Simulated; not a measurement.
HfScTaN3 in space group P3m1 (No. 156; Pearson symbol hP6), PBEsol (plane waves, PAW), all energies at zero smearing, with the estimated change up to a 700 eV cutoff added, with one set of potentials and settings (totals compare only within such a set). Cell of 6 atoms (1 Hf, 1 Sc, 1 Ta, 3 N): -28663.518 eV.

| element | reference phase | E (eV/atom) |
|---|---|---|
| Hf | P6_3/mmc, 2 atoms in the cell | -15598.8041 |
| Sc | P6_3/mmc, 2 atoms in the cell | -2111.3717 |
| Ta | Im-3m, 1 atoms in the cell | -9807.4091 |
| N | Pa-3, 8 atoms in the cell | -378.4910 |

Formation energy per atom, worked out: (-28663.518 − 1×(-15598.8041) − 1×(-2111.3717) − 1×(-9807.4091) − 3×(-378.4910))/6 = -1.743 eV/atom (-168 kJ per mol of atoms), at 0 K, without zero-point energy or fitted corrections.

The start of the workflow was typed in or built on a structure type; neither database checked (COD, Materials Project) lists it. Whether it is the stable phase at ambient conditions was not checked. Symmetry was held in the PBEsol relaxation; its stability against distortions is not shown here. No spin polarisation was allowed. The references are the lowest solids computed at this level, not always the standard phases (solids in place of the gases). Spin–orbit coupling is left out wherever it is not named.

Potentials: the earlier of the program's two PAW sets. The files were generated under PBE; for other functionals the program regenerates the frozen cores, and for LDA and PBEsol the local potential too.
